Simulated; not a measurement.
# MoS2 under uniaxial strain: field gradients at the nuclei

Cell: a COD entry whose atoms were relaxed with PBE, the cell held.

```
CELL_PARAMETERS angstrom
3.14000 0.00000 0.00000
-1.57000 2.71932 0.00000
0.00000 0.00000 12.53000
ATOMIC_POSITIONS crystal
Mo 0.33333 0.66667 0.25000
Mo 0.66667 0.33333 0.75000
S 0.33333 0.66667 0.62446
S 0.66667 0.33333 0.12446
S 0.33333 0.66667 0.87554
S 0.66667 0.33333 0.37554
```

Sites (sets of like atoms) are named by element and the number of their first atom in this list.

Level of theory: DFT, PBE, plane waves and PAW, scalar-relativistic, collinear spin, 420 eV cutoff, Γ-centred 16×16×4 k-points, Fermi–Dirac smearing 0.02 eV. Start moments as typed (μB): 2 on each Mo, none on the rest.

The cell is stretched along z (the third Cartesian axis of the run's cell), x and y held, and the ions relax again each time.

```
strain along z (%)  Mo: V along z (10²¹ V/m²)  S: V along z (10²¹ V/m²)
                -3                      -7.32                     -5.08
                -2                          ?                         ?
                -1                      -7.20                     -5.15
                 0                      -7.15                     -5.18
                +1                      -7.12                     -5.20
                +2                      -7.09                     -5.23
                +3                      -7.07                     -5.25
```

Task: Estimate the row at -2 % from the others.

Result: Mo: -7.25; S: -5.12. Worked for Mo: a straight line through the other 6 rows has a slope of 0.041 × 10²¹ V/m² per per cent of strain and gives -7.25 at -2 %, against -7.25 from the run; over all rows the step per per cent runs from 0.070 at the compressed end to 0.018 at the stretched end, so the response isn't a straight line. Worked for S: a straight line through the other 6 rows has a slope of -0.028 × 10²¹ V/m² per per cent of strain and gives -5.12 at -2 %, against -5.12 from the run; the response is too small for these digits to tell its shape. For S-33 that is 0.047 MHz of C_Q per per cent.

Without spin–orbit coupling (the program notes it for Mo) the gradients can shift by some per cent, and by up to a factor of two, as the program warns. The start moments die out, and the run ends without spin.

Run times: 7 timed runs behind this (inputs of 6 atoms) took 33 to 40 s of wall time each (median 36 s), on one thread of AMD EPYC 9R45 (Zen 5). Launch command: `dft run input.yaml --threads 1 --pin off --max-ram 3072MiB --backend cpu --events-out ev --progress --plain --runs-dir out`. The hosts were shared with other jobs. The program was a development build.
